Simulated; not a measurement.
Relaxed Al (space group P6_3/mmc):

```
Al
1.0
    5.61231     0.00000     0.00000
   -1.40308     2.43020     0.00000
    0.00000     0.00000     9.30467
Al
8
Cartesian
  0.00000   0.00000   0.00000
  2.80615   0.00000   0.00000
  0.00000   0.00000   4.65233
  2.80615   0.00000   4.65233
  0.00000   1.62013   2.32617
  2.80615   1.62013   2.32617
  1.40308   0.81007   6.97850
  4.20923   0.81007   6.97850
```

The atoms are displaced by Q × the pattern below (from a DFPT mode at M = (0.5, 0.0, 0.0), largest move 1; Q in Å), at fixed cell. (q is in reciprocal vectors of the primitive cell; the cell shown is doubled to hold the pattern.)

| atom | x | y | z |
|---|---|---|---|
| Al1 | 0.586 | 0.338 | -0.394 |
| Al2 | -0.586 | -0.338 | 0.394 |
| Al3 | 0.586 | 0.338 | 0.394 |
| Al4 | -0.586 | -0.338 | -0.394 |
| Al5 | 0.866 | 0.500 | 0.000 |
| Al6 | -0.866 | -0.500 | 0.000 |
| Al7 | -0.866 | -0.500 | 0.000 |
| Al8 | 0.866 | 0.500 | 0.000 |

Method: LDA (plane waves to 420 eV, PAW, scalar-relativistic). k mesh 19×19×5 (Γ-centred), Fermi-Dirac smearing 0.05 eV. The energy includes the smearing's −TS. Compression counts positive. With partly filled bands, energies and forces of such displacements shift with the k mesh and the smearing. Al was relaxed with its symmetry unable to fall. This structure of Al comes from the Materials Project and wasn't matched to a measured cell, so whether it has been observed is unchecked; the measured ambient cells at hand have space group No. 225. The zero of ΔE is the undisplaced structure.

### Question
Predict the ΔE (meV/cell) and P (GPa) at Q (Å) = -0.083, -0.050, -0.017, 0.033, 0.067, 0.083.

### Answer
| Q (Å) | ΔE (meV/cell) | P (GPa) |
|---|---|---|
| -0.083 | 238 | 1.0 |
| -0.050 | 85 | 0.4 |
| -0.017 | 9 | 0.0 |
| 0.033 | 38 | 0.2 |
| 0.067 | 152 | 0.6 |
| 0.083 | 238 | 1.0 |

(A displaced cell: forces are minus the slopes of the energy, force constants its curvatures, and phonons follow from these.)
